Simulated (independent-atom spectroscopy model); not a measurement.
X-ray reflectivity of Zr / VO₂ / Si

Simulated: specular X-ray reflectivity by Parratt recursion with Névot-Croce roughness and Henke factors; no beam divergence or background; θ is the grazing angle of incidence, not 2θ. Photon energy 17479.3 eV; layers from the top.

```tsv
layer	density (g/cm³)	thickness (nm)	roughness of its top (nm)
Zr	5.92	10.5	0.25
VO₂	4.24	4.2	0.85
Si	2.33	substrate	0.48
```

(θ (°), log₁₀ R): (0.080, -0.01), (0.110, -0.04), (0.140, -0.18), (0.170, -0.69), (0.200, -1.73), (0.230, -1.80), (0.260, -1.91), (0.290, -2.38), (0.320, -2.63), (0.350, -2.50), (0.380, -2.62), (0.410, -3.07), (0.440, -3.50), (0.470, -3.18), (0.500, -3.09), (0.530, -3.32), (0.560, -3.81), (0.590, -3.89), (0.620, -3.66), (0.650, -3.70), (0.680, -3.99), (0.710, -4.25), (0.740, -4.12), (0.770, -4.07), (0.800, -4.24), (0.830, -4.55), (0.860, -4.55), (0.890, -4.42), (0.920, -4.47), (0.950, -4.71), (0.980, -4.91), (1.010, -4.82), (1.040, -4.76), (1.070, -4.88), (1.100, -5.10), (1.130, -5.17), (1.160, -5.09), (1.190, -5.11), (1.220, -5.27), (1.250, -5.42), (1.280, -5.41), (1.310, -5.38), (1.340, -5.46), (1.370, -5.61), (1.400, -5.69), (1.430, -5.67), (1.460, -5.69), (1.490, -5.80), (1.520, -5.91), (1.550, -5.94), (1.580, -5.95), (1.610, -6.01), (1.640, -6.11), (1.670, -6.18), (1.700, -6.21), (1.730, -6.24), (1.760, -6.31), (1.790, -6.40), (1.820, -6.45), (1.850, -6.48)

The reflectivity stays below one half from 0.17° on. Away from its ends the grid shows 8 minima deeper than 0.02 in log₁₀ R, and log₁₀ R is -6.5 at 1.85°.
